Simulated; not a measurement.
Input file for the unnamed code:

Unnamed-code input:
```yaml
crystal:
  lattice:
    - [0.0, 2.4977835606, 2.4977835606]
    - [2.4977835606, 0.0, 2.4977835606]
    - [2.4977835606, 2.4977835606, 0.0]
  atoms:
    - { symbol: Pb, position: [0.0, 0.0, 0.0] }
kpoints:
  mp_grid: { grid: [14, 14, 14] }
  band_path:
    path:
      - [[0.0, 0.0, 0.0], [0.5, 0.0, 0.5], [0.625, 0.25, 0.625]]  # Γ-X-U
      - [[0.375, 0.375, 0.75], [0.0, 0.0, 0.0], [0.5, 0.5, 0.5], [0.5, 0.25, 0.75], [0.5, 0.0, 0.5]]  # K-Γ-L-W-X
    npoints: 18
hamiltonian:
  xc: r2scan
  pseudopotentials: { kind: paw }
scf:
  n_extra_bands: 8
  convergence: { dr2_threshold: 0.0000000001 }
  occupations: { method: gaussian, width: 0.1 }
checkpoint: { write: metal.run }
output:
  forces: true
  stress: true
  eigenvalues: true
  cutoff_correction: 700 eV
  dos:
    e_range: [-15.0, 12.0]
    de: 0.05
    nscf_kmesh: { grid: [21, 21, 21] }
    projected: { site_lists: { cell: [Pb] } }
```

Output (shortened):

```
Pseudopotentials: kind: paw
Pseudopotential: Pb, paw, valence charge 14
Functional definition: r2SCAN
Crystal: 1 atoms, lattice volume = 31.167 Å³
Basis set: ecut = 500 eV, 749 PW (Γ), exchange–correlation on 108×108×108 points (64 copies of the dense FFT grid, shifted against one another)
Bands: 15, of which v1, the nominal top of the filled ones, is band 7 counted from 1 (6 counted from 0)
Symmetry: 48 space group operations
Space group: Fm-3m (ITA 225), of the structure as read, at distance tolerance 3.1e-5 Å
k-points: 104 of 2744
PAW frozen core: Pb, regenerated for the run's functional
Initial wavefunctions: pseudopotential atomic-orbital guess
Eigensolver: davidson
Functional: x = r2scan, c = r2scan; τ floored in thin density (d = 2e-4 eV/Å³)
SCF iter   1: F=—  HF=-11920.861589 eV  |F-HF|=—  |Δ(HF+E_count)|=         —  Δρ=6.31e-3  dr2=8.92e-3  dr2_τ=5.42e-4  ethr=1.77e-3  ⟨swp⟩=6.2  Hψ=9904  notcnv=0  defer=67
all-band conjugate gradients solve this SCF's bands
preconditioner: auto → none
SCF iter   2: F=—  HF=-11920.860748 eV  |F-HF|=—  |Δ(HF+E_count)|=   8.41e-4  Δρ=2.99e-3  dr2=2.14e-3  dr2_τ=5.19e-5  ethr=6.37e-5  ⟨swp⟩=2.7  Hψ=3342  notcnv=0  defer=223
SCF iter   3: F=—  HF=-11920.860369 eV  |F-HF|=—  |Δ(HF+E_count)|=   3.79e-4  Δρ=3.16e-4  dr2=2.83e-5  dr2_τ=2.16e-6  ethr=1.53e-5  ⟨swp⟩=2.0  Hψ=1948  notcnv=0  defer=223
SCF iter   4: F=—  HF=-11920.860424 eV  |F-HF|=—  |Δ(HF+E_count)|=   5.52e-5  Δρ=1.20e-4  dr2=3.89e-6  dr2_τ=1.51e-7  ethr=2.02e-7  ⟨swp⟩=3.0  Hψ=1983  notcnv=0  defer=223
SCF iter   5: F=—  HF=-11920.860428 eV  |F-HF|=—  |Δ(HF+E_count)|=   4.13e-6  Δρ=2.77e-5  dr2=1.64e-7  dr2_τ=8.11e-9  ethr=2.78e-8  ⟨swp⟩=2.4  Hψ=1922  notcnv=0  defer=223
SCF iter   6: F=—  HF=-11920.860432 eV  |F-HF|=—  |Δ(HF+E_count)|=   3.19e-6  Δρ=3.67e-6  dr2=2.67e-9  dr2_τ=4.30e-11  ethr=1.17e-9  ⟨swp⟩=2.7  Hψ=1805  notcnv=0  defer=223
SCF iter   7: F=-11920.860432 eV  HF=-11920.860432 eV  |F-HF|=4.37e-11  |Δ(HF+E_count)|=   1.49e-9  Δρ=2.70e-7  dr2=1.88e-11  dr2_τ=6.89e-13  ethr=1.00e-12  ⟨swp⟩=9.4  Hψ=9136  notcnv=0
SCF 1 converged in 7 iterations: F = -11920.860432 eV  dr2 = 1.88e-11
NSCF: frozen V_eff on 110 k-points
NSCF: frozen V_eff on 286 k-points
SCF converged after 7 iterations
Free energy (F): -11920.860432 eV
Harris-Foulkes:  -11920.860432 eV  (|F-HF|=4.37e-11)
Internal energy: -11920.858018 eV  (E = F + TS)
E sigma→0 (E₀):  -11920.859225 eV
Entropy (-TS):   -0.002414 eV (-2.414 meV/atom)
Estimated correction to a cutoff of 700 eV: -0.000185 eV
Fermi energy:    10.530280 eV
--- Per-component energies (eV) ---
  E_band       = -50.697054
  E_kinetic    = 288.234547
  E_local      = -1035.501701  (includes V_loc(G=0)·N_el)
  E_nonlocal   = 350.313019
  E_hartree    = 411.963862
  E_xc         = -207.932516
  E_vxc        = -144.903846  (∫ρ·V_xc dr)
  E_paw        = -10433.752890  (= ΣΔE_a)
  E_vpaw       = -343.517053  (= ΣTr[D̂ρ^β])
  E_aug_tail   = 0.000019  (compensation charges beyond the density's cutoff)
  E_vtau       = 10.750283  (kinetic-family band-sum trace: ∫τ·v_τ [+ j·A + Jᵃ·Aᵃ] dr)
  E_ewald      = -1295.147860
  E_core_change = 0.965502  (= ΣΔE_core)
  E_smearing   = -0.002414  (= −TS)
  E_closure    = 0.000000  (closes the sum)
  Σ components = -11920.860432   (vs F -11920.860432, Δ=0.00e0)
  [band-id]    e_kinetic+e_local+e_nonlocal+2·e_hartree+e_vxc+e_vpaw+e_augmentation_tail+e_vtau = -50.697007   (vs E_band -50.697054, Δ=4.62e-5)
--- Forces (eV/Å), atoms counted from 1 ---
  atom   1  Pb     0.00000000     0.00000000     0.00000000
  max |Σ_I F_I| component: 0.0 eV/Å
--- Stress (GPa, compression-positive) ---
       -0.002603       0.000000       0.000000
        0.000000      -0.002603       0.000000
        0.000000       0.000000      -0.002603
  P = ⅓ Tr σ = -0.0026 GPa (-0.026 kbar)
  The stress holds the Pulay correction. Without it, at fixed plane waves, as pw.x and ABINIT print it: P = -0.0072 GPa
  The stress includes an estimate of the error left by incomplete SCF convergence (largest component -0.0001 GPa).
--- Band table (eV; the first three rows and the last of 104) ---
  k-point 0: bands = ["-7.2531", "-7.2531", "-7.2531", "-7.1182", "-7.1182", "-1.6016", "18.0046", "18.0046", "18.0046", "20.8264", "22.4427", "23.3929", "23.3929", "23.3929", "25.8300"]
  k-point 1: bands = ["-7.2532", "-7.2458", "-7.2458", "-7.1187", "-7.1187", "-1.5012", "16.8328", "17.8783", "17.8783", "20.5549", "22.9491", "23.6158", "23.6158", "24.6518", "25.2766"]
  k-point 2: bands = ["-7.2542", "-7.2293", "-7.2293", "-7.1158", "-7.1158", "-1.2000", "14.6452", "17.5574", "17.5574", "20.2346", "23.8147", "24.1179", "24.1179", "24.2070", "24.7339"]
  k-point 103: bands = ["-7.2443", "-7.2439", "-7.1413", "-7.0658", "-6.9500", "3.5921", "8.5973", "9.6325", "10.9402", "21.1680", "22.0052", "24.3089", "24.5322", "31.4824", "32.1421"]
  band table: 15 of 15 bands, residual norms ≤ 1.0e-3 eV
```

Cost: about 28 core-seconds (a rough figure) on shared cores.

The r²SCAN relaxation kept the symmetry of its start. Scalar-relativistic: spin–orbit coupling is off unless named, which matters more the heavier the elements.

Potentials: the later of the program's two PAW sets.

The unnamed code is a plane-wave DFT program.
